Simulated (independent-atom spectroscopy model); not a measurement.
## X-ray reflectivity of WO₃ / MgF₂ / SrTiO₃

Model calculation of the specular X-ray reflectivity by Parratt recursion with Névot-Croce roughness and Henke factors; no beam divergence or background; θ is the grazing angle of incidence, not 2θ. Photon energy 8047.8 eV; layers from the top.

| layer | density (g/cm³) | thickness (nm) | roughness of its top (nm) |
| --- | --- | --- | --- |
| WO₃ | 6.66 | 47.4 | 0.57 |
| MgF₂ | 2.96 | 7.7 | 0.47 |
| SrTiO₃ | 5.12 | substrate | 0.8 |

(θ (°), log₁₀ R): (0.070, -0.01), (0.090, -0.02), (0.110, -0.02), (0.130, -0.02), (0.150, -0.03), (0.170, -0.03), (0.190, -0.04), (0.210, -0.04), (0.230, -0.05), (0.250, -0.06), (0.270, -0.08), (0.290, -0.09), (0.310, -0.13), (0.330, -0.23), (0.350, -0.59), (0.370, -0.73), (0.390, -1.12), (0.410, -0.93), (0.430, -1.62), (0.450, -1.34), (0.470, -1.32), (0.490, -1.93), (0.510, -1.77), (0.530, -1.64), (0.550, -1.96), (0.570, -2.20), (0.590, -2.07), (0.610, -2.08), (0.630, -2.21), (0.650, -2.44), (0.670, -2.52), (0.690, -2.31), (0.710, -2.33), (0.730, -2.76), (0.750, -2.93), (0.770, -2.46), (0.790, -2.46), (0.810, -3.03), (0.830, -3.25), (0.850, -2.63), (0.870, -2.62), (0.890, -3.19), (0.910, -3.58), (0.930, -2.86), (0.950, -2.82), (0.970, -3.29), (0.990, -3.87), (1.010, -3.18), (1.030, -3.06), (1.050, -3.36)

The reflectivity stays below one half from 0.35° on. Away from its ends the grid shows 9 minima deeper than 0.02 in log₁₀ R, and log₁₀ R is -3.4 at 1.05°.
